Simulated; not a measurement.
TiPbO3 (cubic perovskite)

```
CELL_PARAMETERS angstrom
      3.96644     0.00000     0.00000
      0.00000     3.96644     0.00000
      0.00000     0.00000     3.96644
ATOMIC_POSITIONS crystal
  Pb 0.00000 0.00000 0.00000
  Ti 0.50000 0.50000 0.50000
  O  0.00000 0.50000 0.50000
  O  0.50000 0.50000 0.00000
  O  0.50000 0.00000 0.50000
```

These are PBE (plane waves to 420 eV, PAW, scalar-relativistic) values and carry that method's errors. DFPT wavenumbers on a 8×8×8 k mesh, in cm⁻¹; i marks imaginary ones, q is in fractions of the reciprocal vectors of the cell shown, and the three acoustic modes at Γ are left out. The non-analytic (LO-TO) term is not included, so polar modes at Γ have their transverse values. Spin-orbit coupling is left out, though Pb is heavy. This is a high-temperature form of TiPbO3. TiPbO3 is run without spin polarisation. TiPbO3 was relaxed with its symmetry unable to fall.

Does any mode at Γ, X = (0.5, 0.0, 0.0), M = (0.5, 0.5, 0.0), R = (0.5, 0.5, 0.5) come out imaginary?

Unstable at this level: the lowest mode is 190i cm⁻¹ at Γ.

Predict the phonon wavenumbers at Γ, X = (0.5, 0.0, 0.0), M = (0.5, 0.5, 0.0), R = (0.5, 0.5, 0.5).


```tsv
q	wavenumbers (cm⁻¹)
Γ	190i (×3), 83 (×3), 231 (×3), 460 (×3)
X = (0.5, 0.0, 0.0)	112i (×2), 32 (×2), 102, 155 (×2), 250, 266, 280 (×2), 432 (×2), 486, 664
M = (0.5, 0.5, 0.0)	79i, 18i, 27 (×2), 41, 223 (×2), 300 (×2), 374, 403 (×2), 426, 428, 730
R = (0.5, 0.5, 0.5)	60i (×3), 54 (×3), 368 (×3), 379 (×3), 394 (×2), 765
```
